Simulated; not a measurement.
EuAgSb:
```xyz
6
Lattice="4.7622 0.0000 0.0000 -2.3811 4.1241 0.0000 0.0000 0.0000 8.2779" Properties=species:S:1:pos:R:3 pbc="T T T"
Eu     0.0000     0.0000     0.0000
Eu     0.0000     0.0000     4.1389
Ag     0.0000     2.7494     6.2084
Ag     2.3811     1.3747     2.0695
Sb     0.0000     2.7494     2.0695
Sb     2.3811     1.3747     6.2084
```
The run started spin-polarised and ended ferromagnetic.

Relaxed with r²SCAN. Special points in fractions of this cell's reciprocal vectors: Γ (0.000, 0.000, 0.000); M (0.500, 0.000, 0.000); K (0.333, 0.333, 0.000); A (0.000, 0.000, 0.500); L (0.500, 0.000, 0.500); H (0.333, 0.333, 0.500).

Problem. List the band energies nearest the Fermi level at these points for r²SCAN (plane waves, PAW).

Solution. In eV from the Fermi level; about four levels below and three above (degenerate sets whole), none deeper than 8.9 eV; points with the same levels are listed once.

```
k                            below                          above
---  -----------------------------  -----------------------------
Γ ↑        -0.31 -0.31 -0.30 -0.30            0.10 0.33 0.56 0.56
M ↑  -0.30 -0.30 -0.28 -0.25 -0.19                 0.57 2.42 2.86
K ↑  -0.30 -0.30 -0.30 -0.28 -0.27                 1.52 1.52 2.03
A ↑        -0.13 -0.13 -0.13 -0.13  0.79 0.79 1.75 1.75 1.75 1.75
L ↑        -0.26 -0.26 -0.26 -0.26            0.22 0.22 1.71 1.71
H ↑        -0.29 -0.29 -0.28 -0.28            0.62 0.62 2.71 2.71
Γ ↓  -1.13 -1.13 -0.94 -0.07 -0.07                 0.74 0.85 1.47
M ↓        -2.55 -2.00 -1.91 -1.86                 0.20 1.07 2.56
K ↓        -4.06 -2.70 -1.78 -1.78            2.02 2.02 2.53 2.53
A ↓        -0.70 -0.70 -0.70 -0.70  0.93 0.93 2.34 2.34 2.34 2.34
L ↓        -2.29 -2.29 -1.47 -1.47            0.68 0.68 1.91 1.91
H ↓        -3.42 -3.42 -1.44 -1.44            1.03 1.03 3.40 3.40
```

Space group P6_3/mmc. The workflow started from a Materials Project entry (that database holds measured and hypothetical structures alike); the Crystallography Open Database files this formula in space group No. 194, but the cells were not matched. Whether it is the stable phase at ambient conditions was not checked. Symmetry was held in the r²SCAN relaxation; its stability against distortions is not shown here. Spin order of the final state: ferromagnetic, chosen from 2 collinear starts compared on coarse meshes (ties went to the first, and starts can fall back to one state), not a proven ground state. The 4f shell is in the valence, and the state reached may lie above the lowest one. Other orbital occupations within this spin state were not tried. No Hubbard U is applied. Spin–orbit coupling is left out wherever it is not named.

Potentials: the later of the program's two PAW sets.
